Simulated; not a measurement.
According to plane-wave PAW PBEsol, MgTe in the NiAs type structure (P6_3/mmc) relaxes to a = 4.179 Å, c = 6.814 Å. Mg has 6 nearest neighbours from 2.95 Å (octahedral); Te has 6 nearest neighbours from 2.95 Å (trigonal prismatic). Its formation energy from the elements is -0.84 eV/atom, with no fitted shifts.

It is gapped at this level: 0.84 eV (indirect). The valence maximum lies at Γ and the conduction minimum at K (2 equivalent valleys). HSE06 on the same cell gives 1.50 eV. Gap from PBEsol with spin–orbit coupling: 0.59 eV. Electrons at the band edge weigh 0.23, 0.32, 0.32 mₑ (principal values). The hole mass is 0.10, 2.1, 2.1 mₑ (principal values).

The bulk modulus is 49.9 GPa. The relaxed-ion elastic constants in GPa are C11 = 81.7, C12 = 37.9, C13 = 28.5, C33 = 96.2, C44 = 20.7. The elastic constants imply a Debye temperature near 245 K. Perturbation theory gives ε∞ = 9.00 (xx = yy), 9.19 (zz). Born charges are Mg +2.58, Te -2.58 e. Bader charges are Mg +1.58, Te -1.58 e.

The first step of the workflow began from a Materials Project structure, measured or hypothetical; the Crystallography Open Database copy checked does not list it. COD files the formula under space group No. 186. Whether it is the stable phase at ambient conditions was not checked. The PBEsol relaxation kept the symmetry of its start; its stability against distortions is not shown here. The references are the lowest solids computed at this level, not always the standard phases. Spin–orbit coupling is left out wherever it is not named.

Potentials: the later of the program's two PAW sets.
